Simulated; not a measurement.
Property card for two-dimensional W$_{2}$H$_{2}$NO$_{2}$

W₂H₂NO₂:
```
CELL_PARAMETERS angstrom
      2.96348     0.00000     0.00000
     -1.48174     2.56645     0.00000
      0.00000     0.00000    41.00000
ATOMIC_POSITIONS crystal
  H  0.00000 0.00000 0.41075
  O  0.00000 0.00000 0.43458
  W  0.66667 0.33333 0.47027
  N  0.00000 0.00000 0.50000
  W  0.33333 0.66667 0.52973
  O  0.00000 0.00000 0.56542
  H  0.00000 0.00000 0.58925
```
The layer is periodic in x and y and isolated along z.

Method: the unnamed program at the r²SCAN+D4 level (PAW). Lattice and atoms are relaxed at this level; other levels are named.

### Structure

```json
{
  "In-plane lattice": "a = 2.963 Å",
  "distance_between_the_outermost_nuclei": "7.32 Å"
}
```

### Electronic structure

```json
{
  "electronic_character": "metallic",
  "work_function": "2.39 eV",
  "Gap with spin–orbit coupling": "none"
}
```

### Charges

```json
{
  "bader_charges": "H +0.50, O -1.26, W +1.56, N -1.62 e"
}
```

Space group P-3m1 (M2XT2 MXene (hcp sites)-type). The layer was typed in or built on a layer type; whether it exists free-standing was not checked. The cell was relaxed with r²SCAN+D4 under the symmetry of its start; its stability against distortions is not shown here. The workflow began spin-polarised and lost its moments. No Hubbard U is applied. Spin–orbit coupling is left out wherever it is not named.

Potentials: the later of the program's two PAW sets.
